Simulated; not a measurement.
The relaxed structure here is a generated cell of TaAs: the first start was made by placing the elements on the sites of a structure type, and the end was not matched to a known phase here, so it may be hypothetical. Known forms of TaAs include space group No. 109.

The end point of a relaxation of TaAs. Space group P2₁3 (No. 198), AFLOW prototype AB_cP8_198_a_a (B20, as in FeSi). Calculation: PBEsol (plane waves to 420 eV, PAW, scalar-relativistic).

```xyz
8
Lattice="5.0728 0.0000 0.0000 0.0000 5.0728 0.0000 0.0000 0.0000 5.0728" Properties=species:S:1:pos:R:3 pbc="T T T"
Ta     4.3657     4.3657     4.3657
Ta     1.8293     3.2435     0.7071
Ta     0.7071     1.8293     3.2435
Ta     3.2435     0.7071     1.8293
As     0.7862     0.7862     0.7862
As     3.3226     1.7502     4.2867
As     4.2867     3.3226     1.7502
As     1.7502     4.2867     3.3226
```

| Item | Value |
|---|---|
| Volume per atom | 16.32 Å³ |
| Band gap | no gap (metallic) |
| Density of states at the Fermi level | about 0.64 states/eV/atom (0.05 eV Fermi–Dirac broadening, 9×9×9 k-mesh) |
| Shortest distances | As–Ta 2.59 Å; Ta–Ta 3.11 Å; As–As 3.14 Å |
| k-mesh | 9×9×9 |

Band energies at high-symmetry points (eV from the Fermi level; labels of this space group; no spin-orbit coupling), from −5 eV up to 2.9 eV:

```json
[
 {"point": "Γ", "energies": "-4.28 -3.73 -3.73 -2.89 -2.89 -2.89 -1.98 -1.98 -1.98 0.83 0.83 0.83 2.16 2.18 2.18 2.67 2.67 2.67"},
 {"point": "X", "energies": "-4.56 -4.56 -4.24 -4.24 -3.05 -3.05 -2.58 -2.58 -2.16 -2.16 -0.66 -0.66 0.89 0.89 1.20 1.20 1.98 1.98 2.24 2.24"},
 {"point": "M", "energies": "-4.41 -4.41 -2.63 -2.63 -2.07 -2.07 -1.28 -1.28 -0.44 -0.44 -0.43 -0.43 0.80 0.80 1.68 1.68"},
 {"point": "R", "energies": "-3.63 -3.63 -3.63 -3.63 -3.35 -3.35 -3.35 -3.35 -0.06 -0.06 -0.06 -0.06 0.42 0.42 0.42 0.42 1.17 1.17 1.17 1.17"},
 {"point": "X1", "energies": "-4.56 -4.56 -4.24 -4.24 -3.05 -3.05 -2.58 -2.58 -2.16 -2.16 -0.66 -0.66 0.89 0.89 1.20 1.20 1.98 1.98 2.24 2.24"}
]
```

No spin polarisation in the result.

The run could not lose the symmetry of its start, so the end can be a saddle point.
